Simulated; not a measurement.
CsICl2:
```yaml
crystal:
  lattice:
    - [3.17515, 1.83317, 4.15392]
    - [-3.17515, 1.83317, 4.15392]
    - [0.00000, -3.66635, 4.15392]
  atoms:
    - { symbol: Cs, position: [0.00000, 0.00000, 0.00000] }
    - { symbol: I, position: [0.50000, 0.50000, 0.50000] }
    - { symbol: Cl, position: [0.70544, 0.70544, 0.70544] }
    - { symbol: Cl, position: [0.29456, 0.29456, 0.29456] }
```

Relaxed with r²SCAN.

**Question.** Give the Bader charges and basin volumes of the independent atoms, plane-wave PAW r²SCAN.

**Answer.** 

```csv
atom,Bader charge (e),Bader volume (Å³)
Cs1,+0.88,38.9
I2,+0.29,41.1
Cl3,-0.59,32.5
```

Space group R-3m. The first step of the workflow began from a Materials Project structure, measured or hypothetical; the Crystallography Open Database files this formula in space group No. 166, but the cells were not matched. Its standing as an ambient phase is unchecked. The cell was relaxed with r²SCAN under the symmetry of its start; whether a distortion lowers the energy is not shown. Spin–orbit coupling is left out wherever it is not named.

Potentials: the later of the program's two PAW sets.
